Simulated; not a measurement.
Si in the 4H polytype (tetrahedral bonding, ABAC stacking; space group P6_3/mmc, No. 194; Si on 4f, Si on 4e) under volume change, 8×8×3 k-mesh, plane-wave PAW r²SCAN, shape and atoms relaxed at each volume.

```csv
V (Å³/atom),E − E(relaxed) (meV/atom),P (GPa),gap on the k-mesh (eV)
18.340,58.0,11.11,0.56
18.945,24.4,6.82,0.64
19.550,5.8,3.15,0.70
20.154,0.0,0.00,0.77
20.759,5.2,-2.69,0.82
21.363,19.8,-4.99,0.87
21.968,42.4,-6.95,0.92
```

Problem. What does a third-order Birch–Murnaghan fit give for V₀, B₀ and B′?

Solution. V₀ = 20.15 Å³/atom, B₀ = 96.7 GPa, B′ = 4.2.

Problem. How does the gap respond to pressure near equilibrium?

Solution. dE_g/d ln V ≈ 2.0 eV, so dE_g/dP = −(dE_g/d ln V)/B₀ ≈ -20 meV/GPa (for the gap sampled on this mesh).

The start of the workflow was typed in or built on a structure type; the Crystallography Open Database copy checked does not list it. It is not the phase usual at ambient conditions (space group No. 227). The r²SCAN relaxation kept the symmetry of its start; its stability against distortions is not shown here.

Potentials: the later of the program's two PAW sets.
